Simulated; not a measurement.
ZnSnO3 (LiNbO3 type, space group R3c)

```xyz
10
Lattice="2.6709 1.5421 4.7364 -2.6709 1.5421 4.7364 0.0000 -3.0841 4.7364" Properties=species:S:1:pos:R:3 pbc="T T T"
Zn     0.0000     0.0000     4.1751
Zn     0.0000     0.0000    11.2797
Sn     0.0000     0.0000     0.1732
Sn     0.0000     0.0000     7.2777
O      1.6201     0.0517     5.8933
O     -0.8549     1.3772     5.8933
O     -0.7653    -1.4289     5.8933
O      0.7653     1.6552     8.2615
O     -1.8161    -0.1649     8.2615
O      1.0508    -1.4903     8.2615
```

The volume is varied about the relaxed value V₀ at fixed cell shape. The atoms relax within the cell's symmetry.

These are PBE (plane waves to 420 eV, PAW, scalar-relativistic) values and carry that method's errors. k mesh 8×8×8 (Γ-centred), Fermi-Dirac smearing 0.05 eV. The energy includes the smearing's −TS. Stress and pressure are positive under compression. The relaxing atoms change the space group within the scan (R-3c at V/V₀ = 1.160), so nothing is fitted. The PAW data are the program's earlier set. ZnSnO3 was placed on the LiNbO3 prototype; in this space group it isn't among the measured cells at hand, so whether it has been observed is unchecked. ZnSnO3 was relaxed with its symmetry unable to fall. The zero of ΔE is the relaxed starting cell.

### Question
Predict the ΔE (meV/atom) and P (GPa) at V/V₀ = 0.840, 0.904, 0.936, 1.032, 1.096.

### Answer
```json
[
 {"V/V₀": "0.840", "ΔE (meV/atom)": "214.7", "P (GPa)": "43.0"},
 {"V/V₀": "0.904", "ΔE (meV/atom)": "67.7", "P (GPa)": "21.2"},
 {"V/V₀": "0.936", "ΔE (meV/atom)": "28.2", "P (GPa)": "12.8"},
 {"V/V₀": "1.032", "ΔE (meV/atom)": "5.8", "P (GPa)": "-4.9"},
 {"V/V₀": "1.096", "ΔE (meV/atom)": "46.8", "P (GPa)": "-12.1"}
]
```

(A scan under strain: stresses follow from slopes of the energy per volume, elastic moduli from its curvatures.)
